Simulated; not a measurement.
One crystal and one scan (energy against volume) at two levels, PBEsol (plane waves to 420 eV, PAW, scalar-relativistic) and PBE (plane waves to 420 eV, PAW, scalar-relativistic), each from its own relaxed cell and on its own mesh. The cell shown is that of PBEsol.

TiO$_{2}$ (anatase)

```yaml
crystal:
  lattice:
    - [-1.88485, 1.88485, 4.77607]
    - [1.88485, -1.88485, 4.77607]
    - [1.88485, 1.88485, -4.77607]
  atoms:
    - { symbol: Ti, position: [0.75000, 0.25000, 0.50000] }
    - { symbol: Ti, position: [0.00000, 0.00000, 0.00000] }
    - { symbol: O, position: [0.95752, 0.45752, 0.50000] }
    - { symbol: O, position: [0.79248, 0.79248, 0.00000] }
    - { symbol: O, position: [0.54248, 0.04248, 0.50000] }
    - { symbol: O, position: [0.20752, 0.20752, 0.00000] }
```

Equation-of-state scan: isotropic scaling of the cell above, V₀ being its volume. The atoms relax within the cell's symmetry.

E stands for the smeared free energy. The relaxation of TiO2 began in C2/c and ended in this group. TiO2 is run without spin polarisation. TiO2 was relaxed with its symmetry unable to fall. With the shape held, the modulus is that of even scaling; a crystal free to change shape is softer. Percentages come from the unrounded values.

Results of PBEsol:

- Lattice constant a (Å): 3.770
- Lattice constant c (Å): 9.552
- Relaxed volume (Å³/atom): 11.31
- Band gap of the relaxed cell, no spin-orbit coupling (eV): 2.11
- Bulk modulus at fixed cell shape B₀ (third-order Birch-Murnaghan fit) (GPa): 201.7

Estimate the PBE values.


```
quantity                                                                       PBE     PBEsol − PBE
---------------------------------------------------------------------------  -----  ---------------
Lattice constant a (Å)                                                       3.799  -0.029 (-0.8 %)
Lattice constant c (Å)                                                       9.701  -0.149 (-1.5 %)
Relaxed volume (Å³/atom)                                                     11.67   -0.36 (-3.0 %)
Band gap of the relaxed cell, no spin-orbit coupling (eV)                     2.13     -0.02 (-1 %)
Bulk modulus at fixed cell shape B₀ (third-order Birch-Murnaghan fit) (GPa)  187.2   +14.5 (+7.8 %)
```

PBEsol gives the higher value for: bulk modulus at fixed cell shape B₀. PBEsol gives the lower value for: lattice constant a; lattice constant c; relaxed volume. They agree on: band gap of the relaxed cell, no spin-orbit coupling (within 1.5 %). Neither level is exact: the differences show how much the result hangs on the functional.

(A scan under strain: stresses follow from slopes of the energy per volume, elastic moduli from its curvatures.)
